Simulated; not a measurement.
# Sn2TeO2 and its competing phases

Theory: DFT PBE, scalar-relativistic, plane waves, PAW. All cells share a 420 eV cutoff and Γ-centred k meshes spaced at most about 0.3 Å⁻¹ (about 0.25 or finer for metals, 2π included). No spin polarisation.

Formation energies are uncorrected and refer to the elements' standard structures at the same level (O₂ as a molecule). The references include grey tin.

All energies are static (0 K, no zero-point motion). These runs have no spin–orbit coupling, which can matter for Te. The reference form of Te is held partly by dispersion forces, which this level lacks.

The competitors are the elements and 9 reference phases of this chemical system (from databases or known types, among them Sn3O4, SnO, SnO2, SnTe, SnTe3O8, Te2O5, Te4O9, TeO2), relaxed at the same level; other known phases may be missing.

The candidate was reached from: PrSi2Ni2 type (I4/mmm).

```xyz
5
Lattice="-1.8990 1.8990 6.4732 1.8990 -1.8990 6.4732 1.8990 1.8990 -6.4732" Properties=species:S:1:pos:R:3 pbc="T T T"
Sn    0.0000    0.0000    8.5097
Sn    0.0000    0.0000    4.4367
Te    0.0000    0.0000    0.0000
O     1.8990    0.0000    3.2366
O     0.0000    1.8990    3.2366
```

The lowest competing mixture at this composition:

```csv
phase,space group,source,share of atoms,ΔE_f (eV/atom)
SnO2,P4_2/mnm (No. 136),Materials Project,0.6000,-1.612
SnTe,Fm-3m (No. 225),Materials Project,0.4000,-0.288
```

Q: What are the hull's energy here, the candidate's formation energy and its margin?

A: The hull lies at -1.082 eV/atom, the weighted sum of the last column. The candidate has -0.906 eV/atom, which is 176 meV/atom above it (177 meV/atom from unrounded values). The candidate matches no cell in the subsets of the Crystallography Open Database and the Materials Project at hand. It is metastable at best. Whether it is a true minimum wasn't tested by phonons.
